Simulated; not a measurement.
NbN (anti-NiAs type: N on the Ni sites, Nb on the As sites; space group No. 194) at seven volumes, LDA (plane waves, PAW), shape and atoms relaxed at each. One row is withheld.

```csv
V (Å³/atom),P (GPa)
9.338,?
9.646,25.35
9.954,11.67
10.261,0.01
10.569,-9.93
10.877,-18.40
11.185,-25.61
```

Problem. Fit the shown pressures and predict the withheld one.

Solution. P = (3/2)B₀(x^(7/2) − x^(5/2))[1 + (3/4)(B′ − 4)(x − 1)] with x = (V₀/V)^(2/3). Least squares on the six rows gives V₀ = 10.261 Å³/atom, B₀ = 358 GPa, B′ = 4.35. At V = 9.338, x = 1.0649 and P = 41.45 GPa. The run itself gave 41.41 GPa.

Space group P6_3/mmc (anti-NiAs type). The workflow started from a Materials Project entry (that database holds measured and hypothetical structures alike); the Crystallography Open Database files this formula in space group No. 194, but the cells were not matched. NbN has several phases; the well-known superconducting one is rock salt (space group No. 225), a high-temperature phase that survives at room temperature as a metastable one. The LDA relaxation kept the symmetry of its start; of distortions, only those at the zone centre were tested. No spin polarisation was allowed.

Potentials: the later of the program's two PAW sets.
